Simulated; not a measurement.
Starting cell, Mg₂Ge (anti-fluorite):

```xyz
3
Lattice="0.0000 3.1836 3.1836 3.1836 0.0000 3.1836 3.1836 3.1836 0.0000" Properties=species:S:1:pos:R:3 pbc="T T T"
Ge     0.0000     0.0000     0.0000
Mg     1.5918     1.5918     1.5918
Mg     4.7754     4.7754     4.7754
```

Scan: atom 3 (Mg, nearest neighbour Ge at 2.757 Å; its periodic images, 4.5 Å or more away, move with it) is displaced along Cartesian x, direction (1.000, 0.000, 0.000) in Cartesian axes, by s. The other atoms stay.

Calculation: r2SCAN (plane waves to 500 eV, PAW, scalar-relativistic). k mesh 7×7×7 (Γ-centred), Fermi-Dirac smearing 0.05 eV. Compression counts positive. As the smearing reaches across the gap at some points, energies and forces of such displacements shift with the k mesh and the smearing. Mg2Ge was relaxed with its symmetry unable to fall.

```
s (Å)   P (GPa)
------  -------
-0.550        …
-0.440      2.3
-0.330      1.3
-0.220      0.6
-0.110      0.1
0.000       0.0
0.110       0.1
0.220       0.6
0.330       1.3
0.440       2.3
0.550         …
```

Q: What belongs in the gaps?

A: 
- -0.550, P (GPa): 3.6
- 0.550, P (GPa): 3.6

(A displaced cell: forces are minus the slopes of the energy, force constants its curvatures, and phonons follow from these.)
